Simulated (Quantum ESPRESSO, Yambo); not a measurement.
G0W0 results for GaAlP2

```cif
data_AlGaP2
_chemical_formula_sum 'Al1 P2 Ga1'
_space_group_name_H-M_alt 'P 1'
_space_group_IT_number 1
_cell_length_a 3.86073
_cell_length_b 3.86073
_cell_length_c 5.44669
_cell_angle_alpha 90.000
_cell_angle_beta 90.000
_cell_angle_gamma 90.000
loop_
_space_group_symop_operation_xyz
  'x, y, z'
loop_
_atom_site_label
_atom_site_type_symbol
_atom_site_fract_x
_atom_site_fract_y
_atom_site_fract_z
_atom_site_occupancy
Al1 Al 0.50000 0.50000 0.50000 1
P1 P 0.00000 0.50000 0.24987 1
P2 P 0.50000 0.00000 0.75013 1
Ga1 Ga 0.00000 0.00000 0.00000 1
```

Cell and atoms were relaxed with PBEsol from Materials Project entry mp-1228888, within its symmetry.

Starting point: norm-conserving PBE (stringent potentials; Quantum ESPRESSO, 114 Ry, scalar-relativistic). G0W0 in Yambo: 4×4×2 Γ-centred k mesh, bands 5 to 354 and a 15 Ry block in the screening, 354 bands in G with the Bruneval-Gonze terminator, plasmon pole fitted at 27.2 eV.

```
Quantity                                         Result
----------------------------------------------  -------
PBE gap along the band path                     1.60 eV
PBE gap between the mesh's edge points (Γ → M)  1.62 eV
G0W0 gap between the same points                2.34 eV
PBE smallest direct gap on the mesh (at Γ)      1.67 eV
G0W0 direct gap at that point                   2.39 eV
```

| k point | band | E PBE (eV) | E QP (eV) | shift (eV) | Z |
|---|---|---|---|---|---|
| Γ | VB | 0.00 | -0.81 | -0.81 | 0.78 |
| Γ | CB | 1.67 | 1.59 | -0.08 | 0.80 |
| R | VB | -0.88 | -1.68 | -0.81 | 0.77 |
| R | CB | 1.76 | 1.86 | 0.10 | 0.79 |
| M | VB | -2.35 | -3.30 | -0.95 | 0.76 |
| M | CB | 1.62 | 1.53 | -0.08 | 0.80 |
| A | VB | -3.11 | -3.97 | -0.87 | 0.77 |
| A | CB | 4.50 | 4.45 | -0.05 | 0.79 |

Energies count from the PBE valence-band maximum.

Nearest settings tried, and what they do to the gap: 185 bands in G: +1 meV; 185 bands in W, 185 bands in G: -28 meV; 9 Ry block (261 vectors against 553): -53 meV. Not varied: mesh. So the settings aren't converged at that level.

Spin-orbit splittings are left out.

The structure is a Materials Project entry; no match was found in the copy of COD used, and its stability was not checked.
